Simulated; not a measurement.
# YScO₂: distorted cells

Level of theory: DFT PBE, scalar-relativistic, plane waves, PAW.

Cutoff 420 eV; k points 12×12×12 on the computed 4-atom cell (Γ-centred); Gaussian smearing, width 0.10 eV; no spin polarisation.

Reference cell:

```
CELL_PARAMETERS angstrom
1.79327 1.03535 6.13181
-1.79327 1.03535 6.13181
0.00000 -2.07069 6.13181
ATOMIC_POSITIONS crystal
Y 0.50000 0.50000 0.50000
Sc 0.00000 0.00000 0.00000
O 0.10998 0.10998 0.10998
O 0.89002 0.89002 0.89002
```

Each variant moves atoms of this cell by the vectors given, if any (Å), and then applies a symmetric strain (tensor components, Cartesian axes). The reference cell isn't relaxed at this level. Energies are per atom at zero smearing, counted from the lowest variant. Pressure is positive in compression.

1. strain (xx yy zz yz xz xy, %) -1.96 -2.02 -2.97 0.39 1.54 2.00; moves: Y1 (0.152, -0.018, 0.066); Sc2 (-0.144, 0.150, -0.084); O3 (-0.082, 0.202, -0.048); O4 (0.074, -0.335, 0.066)
2. strain (xx yy zz yz xz xy, %) -3.19 -0.45 0.06 -0.52 0.00 0.00; moves: Y1 (-0.023, 0.000, 0.000); Sc2 (0.047, 0.000, 0.000); O3 (-0.012, -0.013, -0.009); O4 (-0.012, 0.013, 0.009)
3. no strain; moves: Y1 (0.000, 0.000, 0.225)

```tsv
result	ΔE (meV/atom)	P (GPa)	largest force (eV/Å)	gap on mesh (eV)
A	49.1	-0.20	2.07	0.11
B	269.6	13.38	3.43	0
C	0.0	2.72	0.15	0
```

Task: Which variant gave which result?

Result: A is 3, B is 1, C is 2. The pressure falls as the cell grows: from the smallest volume to the largest the variants are 1, 2, 3.

Timing: 3 timed runs behind this (PBE single point; inputs of 4 atoms) needed 12 to 52 s of wall time each, on one thread (processor not recorded). The program was a development build.
